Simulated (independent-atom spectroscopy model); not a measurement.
Ion backscattering of La₄CeZn₅

Material: La₄CeZn₅, density 6.633 g/cm³ (from a DFT-relaxed cell). Calculated for a thin film: kinematic factor at the mean atomic weight, Rutherford cross section in the laboratory frame with L'Ecuyer screening, area = atoms × cross section. Energy loss, isotope splitting and nuclear resonances are left out, resolution is ideal, and atoms about as light as the ion give no peak.

Conditions: 0.3 MeV ¹H ions, scattering angle 120°.

```csv
energy (keV),assignment,relative intensity,kinematic factor,cross section (b/sr)
286.4,Zn,35.4,0.9548,22.7
293.5,La,100.0,0.9785,80.2
293.6,Ce,25.9,0.9787,82.9
```
